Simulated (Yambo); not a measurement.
Yambo run on a free-standing MoSe2 monolayer (symmetry P-6m2, slab cell 16.3 Å high). The wavefunctions are PBE (stringent potentials; Quantum ESPRESSO, PseudoDojo norm-conserving, 104 Ry, no spin-orbit coupling) ones on a 6×6×1 mesh (31 occupied bands); a = 3.2834 Å, b = 3.2834 Å, c = 16.3000 Å, α = 90.00°, β = 90.00°, γ = 120.00°.

Yambo input:

```
rim_cut
gw0
dyson
el_el_corr
HF_and_locXC
ppa
em1d
rim_w
RandQpts= 1000000
RandGvec= 2 Ry
CUTGeo= "slab z"
EXXRLvcs= 104 Ry
VXCRLvcs= 416 Ry
Chimod= "HARTREE"
% BndsRnXp
 20 | 122 |
%
NGsBlkXp= 6 Ry
% LongDrXp
 1.0 | 1.0 | 0.0 |
%
RandGvecW= 1000 mRy
PPAPntXp= 27.2114 eV
% GbndRnge
 1 | 122 |
%
GTermKind= "none"
DysSolver= "n"
ExtendOut
% QPkrange
 7 | 7 | 31 | 32 |
%
```

k points by index: 7 = K.

Table of the .qp output:

```
#    K-point    Band    Eo [eV]    E [eV]    E-Eo [eV]    Vxc [eV]    Vnlxc [eV]    Sc|Eo [eV]    Sc|E [eV]    dSc/dw|Eo [eV]    Re(Z)    Im(Z)
#
    7    31    0.000000    0.319565    0.319565    -16.38299    -16.77629    0.828531    0.712870    -9.853699    0.734136    -0.003384
    7    32    1.552975    2.621913    1.068939    -17.61180    -13.41219    -2.732599    -3.130669    -10.13008    0.728701    -0.003506
```
(The two width columns are left out.) Convergence of these settings isn't established.

Geometry relaxed with PBE+D3(BJ).
